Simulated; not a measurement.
## Screening candidate structures of Li₄SiN₂

Computed with DFT PBE, scalar-relativistic, plane waves, PAW. Each cell gets a short relaxation within its symmetry: 420 eV, a coarse mesh through Γ, smearing of 0.2 eV, at most 16 steps to 0.08 eV/Å and 0.8 GPa. No spin polarisation. Energies are free energies per atom, good to about 0.1 eV/atom between metallic cells, end volumes are rough, and groups of ends are read at 0.1 Å.

The candidates are structure types from databases with the species swapped, cells proposed by chemical analogy and random cells on Wyckoff sites, with guessed sizes.

```
 #                       made from                               sites  V start (Å³/atom)
 1           random sites (P6/mmm)              Li 3f, 1b; Si 1a; N 2e               12.9
 2  proposed by analogy (I4_1/amd)              Li 8e, 8e; Si 4a; N 8e               11.0
 3             Al2ZnSe4 cell (I-4)              Li 8g; Si 2a; N 2d, 2b               12.3
 4             random sites (Cmmm)                  Li 8m; Si 2c; N 4j               11.8
 5               Zr2FeS4 cell (Cm)  Li 2a, 2a, 2a, 2a; Si 2a; N 2a, 2a               11.5
 6    proposed by analogy (P4/mmm)              Li 4i; Si 1c; N 1a, 1d               11.0
 7            random sites (P-6m2)          Li 2g, 2i; Si 1a; N 1b, 1e               11.7
 8            SrGa2Te4 cell (I422)                  Li 8j; Si 2a; N 4c               13.2
 9             random sites (Cmmm)              Li 4l, 4j; Si 2d; N 4e               12.5
10             Cu2WS4 cell (I-42m)                  Li 8i; Si 2a; N 4c               12.5
11           random sites (P6/mmm)              Li 2c, 2d; Si 1b; N 2e               11.8
12            random sites (P-6m2)          Li 2h, 1e, 1d; Si 1b; N 2i               13.9
13              random sites (P-1)      Li 1d, 1f, 2i; Si 1c; N 1g, 1a               14.0
14      proposed by analogy (R-3m)              Li 6c, 6c; Si 3a; N 6c               11.0
15             random sites (P3m1)          Li 3d, 1a; Si 1a; N 1b, 1b               11.9
16           random sites (P4/mmm)              Li 4j; Si 1b; N 1a, 1c               13.5
17            MgIn2Se4 cell (R-3m)              Li 6c, 6c; Si 3a; N 6c               12.5
18            random sites (F-43m)             Li 16e; Si 4a; N 4c, 4d               11.3
19             random sites (Immm)          Li 4h, 2d, 2c; Si 2a; N 4i               13.1
20             LiCr2S4 cell (C2/m)              Li 4i, 4i; Si 2d; N 4i                9.7
21           BaP4Pd2 cell (I4/mmm)                  Li 8j; Si 2a; N 4d               11.0
22      proposed by analogy (Imm2)              Li 4d, 4d; Si 2a; N 4d               11.0
23             random sites (Amm2)          Li 2a, 4e, 2a; Si 2a; N 4c               13.4
24           Eu4As2O cell (I4/mmm)              Li 4c, 4e; Si 2b; N 4e               11.7
25             Nd2CuO4 cell (C2/m)              Li 4e, 4h; Si 2a; N 4i               10.4
26             Nb2CuS4 cell (P3m1)  Li 1b, 1a, 1a, 1b; Si 1b; N 1b, 1a               10.5
```

**Question.** Rank the ends, and say which starts fall together.

**Answer.** The lowest end, though stopped early, has space group Cm (No. 8) and 11.6 Å³/atom; only candidate 5 reaches it. The lowest start before relaxing, candidate 14, ends close behind. 4 other ends lie within 0.1 eV/atom of it, so the top isn't resolved yet.

```
 #  E start (eV/atom)  E end (eV/atom)  end group  V end (Å³/atom)       finished  same end as
 5               1.39             0.00         Cm             11.6  stopped early            -
14               0.17             0.01       R-3m              9.9            yes            -
20               1.07             0.05       C2/m             12.1            yes            -
22               0.68             0.07       Imm2             12.9            yes            -
 2               0.77             0.08   I4_1/amd             10.3            yes            -
23               1.64             0.19       Amm2             16.3            yes            -
 4               1.25             0.21       Cmmm             20.8            yes            -
25               1.59             0.40       C2/m             13.7  stopped early            -
 6               0.67             0.44     P4/mmm              9.6            yes            -
15               1.77             0.46      P-6m2             17.2            yes            -
10               1.38             0.50      I-42m              9.9            yes            -
16               0.67             0.51     P4/mmm             16.4            yes            -
13               0.99             0.52        P-1             11.4  stopped early            -
24               1.91             0.55     I4/mmm             18.9  stopped early            -
26               1.46             0.56       P3m1             12.7            yes            -
19               1.23             0.61       Immm             18.0            yes            -
 8               0.98             0.64       I422             10.1            yes            -
 1               3.10             0.67     P6/mmm             26.2            yes            -
11               1.66             0.73     P6/mmm             13.8            yes            -
 7               2.35             0.74      P-6m2             11.8  stopped early            -
 3               1.62             0.75        I-4             10.6  stopped early            -
17               1.57             0.95       R-3m             12.4            yes            -
12               1.26             1.03      P-6m2             16.5            yes            -
21               1.37             1.07     I4/mmm             13.3            yes            -
 9               1.69             1.28       Cmmm             10.6            yes            -
18               4.24             1.91      F-43m             32.8            yes            -
```

Energies count from the lowest end; groups are read at 0.1 Å. Cells stopped early, at the step cap or the time limit, are upper bounds. Ends are matched loosely, so a merged end can be a slightly distorted copy, and ends listed apart can be strained forms of one structure.

The runs shown took about 11 CPU minutes on Intel(R) Xeon(R) 6975P-C (Granite Rapids), a shared host. Some candidate types were left out of the draw beforehand, so a known form may be missing.
